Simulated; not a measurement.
SnS:
```
CELL_PARAMETERS angstrom
      0.00000     2.92217     2.92217
      2.92217     0.00000     2.92217
      2.92217     2.92217     0.00000
ATOMIC_POSITIONS crystal
  Sn 0.50000 0.50000 0.50000
  S  0.00000 0.00000 0.00000
```

PBE (plane waves, PAW) gives no gap without spin–orbit coupling.

### Question
What happens when spin–orbit coupling is switched on?

### Answer
A gap of about 0.26 eV opens (the smaller of those on the k-mesh and on the standard path; no search for the edges was made).

Space group Fm-3m (rock salt). The start of the workflow was typed in or built on a structure type; the Crystallography Open Database files this formula in space group No. 225, but the cells were not matched. It is not the phase usual at ambient conditions (space group No. 62). The cell keeps a stress of up to 0.2 GPa. The PBE relaxation kept the symmetry of its start; its stability against distortions is not shown here. The volume moved by 17 % from the start of the relaxation.

Potentials: the earlier of the program's two PAW sets.
